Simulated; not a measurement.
Is this GaS₃ stable against decomposition?

Level of theory: DFT PBE, scalar-relativistic, plane waves, PAW. Settings: cutoff 420 eV, Γ-centred meshes spaced at most about 0.3 Å⁻¹ (2π included), Gaussian smearing. No spin polarisation.

Energies over the elements count from the elements' standard structures at the same level, with no fitted energy shifts.

Temperature and zero-point effects are left out. Weakly bound directions are ill-defined at this level, which has no dispersion term (GaS3 P1). The reference form of S is held partly by dispersion forces, which this level lacks.

The competitors are the elements and 2 reference phases of this chemical system (from databases or known types: Ga2S3, GaS), relaxed at the same level; other known phases may be missing.

The candidate was reached from: a relaxed cell, shaken at random and relaxed again.

```cif
data_structure
_symmetry_space_group_name_H-M 'P 1'
_symmetry_Int_Tables_number 1
_cell_length_a 5.4262
_cell_length_b 5.4348
_cell_length_c 7.6911
_cell_angle_alpha 101.360
_cell_angle_beta 92.207
_cell_angle_gamma 98.986
_cell_volume 219.08
loop_
_atom_site_label
_atom_site_type_symbol
_atom_site_fract_x
_atom_site_fract_y
_atom_site_fract_z
_atom_site_occupancy
Ga1 Ga 0.31288 0.85405 0.93564 1
Ga2 Ga 0.71162 0.44952 0.94325 1
S1 S 0.85081 0.54036 0.23335 1
S2 S 0.30428 0.42686 0.85107 1
S3 S 0.32036 0.02585 0.22810 1
S4 S 0.94181 0.93087 0.26170 1
S5 S 0.90660 0.75608 0.77579 1
S6 S 0.65164 0.01641 0.77109 1
```

Question: Is it stable, and against what?

Answer: Not stable. Its formation energy is -0.265 eV/atom. The lowest competing mixture at this composition is this:

```
phase  space group   source  share of atoms  ΔE_f (eV/atom)
    S            -  element          0.3750         -0.0011
Ga2S3   Cc (No. 9)      COD          0.6250          -0.671
```

The lowest database cell of S (-0.0011) lies slightly below the reference, hence the non-zero entry.

The mixture lies at -0.420 eV/atom, and the candidate lies 155 meV/atom above it. The candidate matches no cell in the subsets of the Crystallography Open Database and the Materials Project at hand. It is metastable at best. Whether it is a true minimum wasn't tested by phonons. It holds S–S units of three or more atoms (shortest 2.07 Å).
